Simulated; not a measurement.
Ni: collinear spin orders tried at one geometry (relaxed with PBEsol), each a single point (k-mesh 16×16×8 for A, 19×19×19 for B) and not all checked for lower states; arrows give the direction of each atom's spin.

A (↑ ↓):
```yaml
crystal:
  lattice:
    - [2.11769, 1.22161, 0.00000]
    - [-2.11769, 1.22161, 0.00000]
    - [-1.41660, 0.00000, 3.99145]
  atoms:
    - { symbol: Ni, position: [0.00000, 0.00000, 0.00000] }
    - { symbol: Ni, position: [0.50000, 0.50000, 0.50000] }
```

B (↑):
```yaml
crystal:
  lattice:
    - [-1.22161, 1.22161, 1.72982]
    - [1.22161, -1.22161, 1.72982]
    - [1.22161, 1.22161, -1.72982]
  atoms:
    - { symbol: Ni, position: [0.00000, 0.00000, 0.00000] }
```

Q: Rank these by energy (lowest first), as PBEsol (plane waves, PAW) gives it.

A: B (0 meV/atom), A (51 meV/atom)

The structure is fcc (Cu type) but for a very slight tetragonal distortion (space group I4/mmm). Symmetry was held in the PBEsol relaxation. Both orders kept moments: 0.63 μB per atom in B, and about ±0.24 μB on the atoms of A. Textbook magnetic order: ferromagnetic.

Potentials: the later of the program's two PAW sets.
